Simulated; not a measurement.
Task: Ti₅Si₃ in space group P6_3/mcm (No. 193; Ti on 4d, Ti on 6g, Si on 6g) is relaxed with DFT-PBE with PAW potentials. What lattice parameters of the conventional cell result?

Result: a = 7.470 Å, c = 5.129 Å.

Task: Give the free coordinates with the occupied sites.

Result: In one choice of origin and axes:

```csv
atom,site,symmetry,x,y,z
Ti,4d,3.2,0.3333,0.6667,0.0000
Ti,6g,m2m,0.2503,0.2503,0.7500
Si,6g,m2m,0.3919,0.3919,0.2500
```

Task: Is it a metal or does it have a gap at this level?

Result: No gap at this level.

The workflow started from a Materials Project entry (that database holds measured and hypothetical structures alike); the Crystallography Open Database files this formula in space group No. 193, but the cells were not matched. Its standing as an ambient phase is unchecked. Symmetry was held in the PBE relaxation; whether a distortion lowers the energy is not shown. The run is not spin-polarised.

Potentials: the later of the program's two PAW sets.
